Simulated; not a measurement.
SnO2 in space group Pbcn (No. 60; Sn on 4c, O on 8d) at seven volumes, LDA (plane waves, PAW), shape and atoms relaxed at each. One row is withheld.

| V (Å³/atom) | P (GPa) | gap on the k-mesh (eV) |
|---|---|---|
| 10.571 | 21.83 | 2.43 |
| 10.920 | 13.67 | 2.13 |
| 11.268 | ? | ? |
| 11.617 | 0.00 | 1.50 |
| 11.965 | -5.45 | 1.18 |
| 12.314 | -10.10 | 0.86 |
| 12.662 | -14.01 | 0.57 |

Task: Fit the shown pressures and predict the withheld one.

Result: P = (3/2)B₀(x^(7/2) − x^(5/2))[1 + (3/4)(B′ − 4)(x − 1)] with x = (V₀/V)^(2/3). Least squares on the six rows gives V₀ = 11.618 Å³/atom, B₀ = 193 GPa, B′ = 3.86. At V = 11.268, x = 1.0206 and P = 6.26 GPa. The run itself gave 6.36 GPa.

Task: Do the same for the gap.

Result: A parabola in y = ln(V/V₀) gives E_g = 1.49 + (-10.4)y + (-5)y² eV; at y = -0.0306 that is 1.81 eV. The run gave 1.82 eV.

This is a known high-pressure phase of the composition, computed here at zero temperature, compressed and stretched about its zero-pressure volume. Symmetry was held in the LDA relaxation; phonons on a q-mesh, run at the zero-pressure volume only, show no instability. Spin–orbit coupling is left out wherever it is not named.

Potentials: the later of the program's two PAW sets.
